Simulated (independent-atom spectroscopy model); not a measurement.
**Ba₂CoSi₂O₇: X-ray fluorescence**

Material: Ba₂CoSi₂O₇, density 4.39 g/cm³ (from a DFT-relaxed cell). Calculated with the Sherman equation for a thick sample under monochromatic light: primary fluorescence only, ideal detector. Only a fixed set of main lines is modelled (Kα, Kβ; from Sc Lℓ, Lη, Lα, Lβ1-4,6,15, Lγ1-3; from Gd Mα and Mβ, which are rough), and Siegbahn partners within 80 eV are merged at their weighted mean. Lines under 1 keV or 0.3 % are left out.

Conditions: 20.216 keV photons, incidence 45°, take-off 45° from the surface.

```
energy (keV)  assignment  relative intensity  depth (μm)
       3.954       Ba Lℓ                 1.7         4.4
       4.331       Ba Lη                0.89         5.5
       4.465    Ba Lα1,2                58.4         5.9
       4.827      Ba Lβ1                41.8         7.1
       4.897    Ba Lβ3,4                27.8         7.4
       4.994      Ba Lβ6                0.66         7.7
       5.157   Ba Lβ2,15                13.0         8.3
       5.531      Ba Lγ1                 4.3         4.5
       5.804    Ba Lγ2,3                 3.4         3.9
       6.925    Co Kα1,2               100.0         5.3
       7.649    Co Kβ1,3                17.1         6.7
```

The depth is the 1/e sampling depth of each line in this geometry.

Question: How do the shares of the listed intensity compare with the atomic fractions?

Answer: Ba: 56.5 % of the intensity, 16.7 % of the atoms; Co: 43.5 % of the intensity, 8.3 % of the atoms. Excitation, fluorescence yield and absorption in the matrix differ from line to line. No peak is listed for Si, O (not excited, outside the range or under the cut).
